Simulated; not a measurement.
# C₁₂S₁₃Zn₄ structure problem

Space group Fm-3m (No. 225); a = b = c = 25.212 Å, α = β = γ = 90.00°

| atom | site | symmetry | x | y | z |
|---|---|---|---|---|---|
| S | 8c | -43m | 0.2500 | 0.2500 | 0.2500 |
| S | 96k | ..m | 0.2058 | 0.2058 | 0.3942 |
| Zn | 32f | .3m | 0.3016 | 0.3016 | 0.3016 |
| C | 48g | 2.mm | 0.0802 | 0.2500 | 0.2500 |
| C | 48g | 2.mm | 0.0243 | 0.2500 | 0.2500 |

Question: Which lines does a powder of this crystal give with Fe Kα radiation (λ = 1.93735 Å)?

Answer: Simulated powder pattern, Fe Kα, λ = 1.93735 Å (kinematic, ideal powder, no thermal factors, no anomalous dispersion; the 30 strongest lines at most, above 1 %, up to 2θ = 90°):

```tsv
2θ (°)	I/Imax (%)	hkl
8.81	100	(200)
12.48	18	(220)
14.64	2.6	(311)
17.68	4.0	(400)
19.28	5.4	(331)
21.70	1.9	(422)
23.03	4.6	(333)+(511)
26.28	4.9	(531)
29.19	3.7	(533)
31.85	1.5	(551)+(711)
32.17	1.0	(640)
34.33	3.2	(731)+(553)
36.66	2.7	(733)
36.94	1.3	(820)+(644)
38.87	1.7	(751)+(555)
40.98	1.7	(753)+(911)
44.95	1.4	(933)+(771)
45.19	2.5	(10 0 0)+(860)
46.14	3.7	(10 2 0)+(862)
46.84	1.4	(773)+(951)
47.07	1.7	(10 2 2)+(666)
53.87	1.0	(973)+(11 3 3)
58.95	2.0	(10 8 0)+(12 4 2)
65.82	2.1	(10 10 0)+(14 2 0)
66.38	1.2	(13 5 3)+(11 9 1)
66.56	1.3	(10 10 2)+(14 2 2)
70.74	1.0	(13 7 3)+(11 9 5)
73.59	1.0	(13 7 5)+(15 3 3)
73.76	1.9	(12 10 0)+(12 8 6)
```

Cell and atoms are relaxed ones (PBE+D3(BJ), not spin-polarised). These elements were put into this structure type; it need not be a real phase. Worked out with spglib and pymatgen to 0.01 Å.
